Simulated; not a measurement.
A geometry of LiNbSe$_{2}$ away from equilibrium: the start of the relaxation of a relaxed LiNbSe2 cell deformed by the Cartesian strain tensor (xx, yy, zz, yz, xz, xy) = (-0.077, 0.022, 0.097, 0.010, -0.035, -0.072). Level of theory: PBE (plane waves to 420 eV, PAW, scalar-relativistic). Γ-centred k-mesh 9×7×2 on the run's cell (coarser than for final values), Fermi–Dirac smearing 0.05 eV.

```xyz
8
Lattice="3.2576 -0.2523 -0.1235 -1.8473 3.2499 0.0939 -0.4763 0.1429 14.9285" Properties=species:S:1:pos:R:3 pbc="T T T"
Li     0.0000     0.0000     0.0000
Li    -0.2381     0.0714     7.4642
Nb    -0.1191     0.0357     3.7321
Nb    -0.3572     0.1072    11.1963
Se    -0.2065     2.1007     1.9271
Se     1.1404     1.0397    12.9717
Se     1.2570     1.0048     9.3188
Se    -0.3230     2.1357     5.5799
```

Task: Which atoms carry the largest force, and which way does it point?

Result: 1.23 eV/Å, on Se5, Se6 (atoms numbered as listed); on Se5 its components are (-0.98, -0.33, 0.66).

Task: What is the pressure?

Result: -1.1 GPa, compression positive.

Task: How far above the relaxed end point is this geometry?

Result: 0.21 eV/atom; the path ends in P6₃/mmc (No. 194).

No spin polarisation in the result.

The run could not lose the symmetry of its start.

The cell that was disturbed is our relaxation of an entry of Materials Project.
